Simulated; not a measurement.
Given:

NiN₂:
```xyz
6
Lattice="4.4238 0.0000 0.0000 0.0000 4.4238 0.0000 0.0000 0.0000 2.5317" Properties=species:S:1:pos:R:3 pbc="T T T"
Ni     2.2119     2.2119     0.0000
Ni     0.0000     0.0000     0.0000
N      4.0017     1.7898     1.2659
N      0.4221     2.6340     1.2659
N      2.6340     4.0017     1.2659
N      1.7898     0.4221     1.2659
```

This is the PBEsol-relaxed structure.

**Question.** All from the unnamed program at the PBEsol level (PAW), unless another level is named. Give the bulk modulus (Birch–Murnaghan fit).

**Answer.** 153 GPa.

**Question.** Give the highest zone-centre frequency.

**Answer.** 204.3 meV.

Space group P4/mbm. The start of the workflow was typed in or built on a structure type; neither database checked (COD, Materials Project) lists it. Whether it is the stable phase at ambient conditions was not checked. The PBEsol relaxation kept the symmetry of its start. At this level the phase is dynamically unstable (imaginary phonons). The workflow began spin-polarised and lost its moments. The volume moved by 24 % from the start of the relaxation. Its formation energy is positive at this level, so the cell may be metastable or incomplete.

Potentials: the earlier of the program's two PAW sets. The files were generated under PBE; for other functionals the program regenerates the frozen cores, and for LDA and PBEsol the local potential too.
